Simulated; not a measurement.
TeW in space group P6_3/m (No. 176; W on 6h, Te on 6h), plane-wave PAW PBE+D3(BJ), all energies at zero smearing, with the estimated change up to a 700 eV cutoff added, with one set of potentials and settings (totals compare only within such a set). Cell of 12 atoms (6 W, 6 Te): -104201.955 eV.

```csv
element,reference phase,E (eV/atom)
W,"Im-3m, 1 atoms in the cell",-10386.6089
Te,"P3_221, 3 atoms in the cell",-6980.4930
```

Formation energy per atom, worked out: (-104201.955 − 6×(-10386.6089) − 6×(-6980.4930))/12 = 0.055 eV/atom (5 kJ per mol of atoms), at 0 K, without zero-point energy or fitted corrections.

The start of the workflow was typed in or built on a structure type; neither database checked (COD, Materials Project) lists it. Its standing as an ambient phase is unchecked. The cell was relaxed with PBE+D3(BJ) under the symmetry of its start; its stability against distortions is not shown here. No spin polarisation was allowed. The references are the lowest solids computed at this level, not always the standard phases. Scalar-relativistic: spin–orbit coupling is off unless named, which matters more the heavier the elements.

Potentials: the earlier of the program's two PAW sets.
